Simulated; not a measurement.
Sn(BiTe₂)₂ (space group R-3m)

```
CELL_PARAMETERS angstrom
      2.18434     1.26113    13.56359
     -2.18434     1.26113    13.56359
      0.00000    -2.52226    13.56359
ATOMIC_POSITIONS crystal
  Sn 0.00000 0.00000 0.00000
  Bi 0.57268 0.57268 0.57268
  Bi 0.42732 0.42732 0.42732
  Te 0.86417 0.86417 0.86417
  Te 0.13583 0.13583 0.13583
  Te 0.71130 0.71130 0.71130
  Te 0.28870 0.28870 0.28870
```

The slice is a (0001) plane (indices of the conventional cell) through the point (0.000, 0.000, 0.000) (fractional), spanned by u = [1 0 -1] and v = [-1 2 -1] in vectors of this cell: u (4.37 Å) and v (7.57 Å, at 90° to u). It covers one period; positions are fractions (u, v).

Level of theory: LDA (plane waves to 420 eV, PAW, scalar-relativistic). k mesh 9×9×9. Near the nuclei the fields are pseudised (PAW); where an atom keeps semicore shells as valence, they peak there. Sn(BiTe2)2 was relaxed with its symmetry unable to fall. Spin-orbit coupling is left out, though Bi and Te are heavy. The PAW data are the program's earlier set. This structure of Sn(BiTe2)2 comes from the Materials Project and wasn't matched to a measured cell, so whether it has been observed is unchecked.

Predict the map of the electron localisation function (ELF) on the slice.


```
|xx0088996622112266998800|
|668899995533333355999988|
|999988553344554433558899|
|665533111133553311113355|
|332211001122332211001122|
|553311113355665533111133|
|554433558899999988553344|
|333355999988668899995533|
|112266998800xx0088996622|
|0011779966xxxxxx66997711|
|112266998800xx0088996622|
|333355999988668899995533|
|554433558899999988553344|
|553311113355665533111133|
|332211001122332211001122|
|665533111133553311113355|
|999988553344554433558899|
|668899995533333355999988|
|xx0088996622112266998800|
|xxxx669977110011779966xx|
```
Scale: ten equal steps from 0.06 (start of '0') to 0.34 (end of '9'), in the order '0123456789'. Values: electron localisation function (ELF). The map has 12 points along u (two characters each, u = 0 at the left) and 20 along v (v = 0 in the bottom row). Points within 0.5 Å of a nucleus are blanked (x), as the pseudised field means little there.
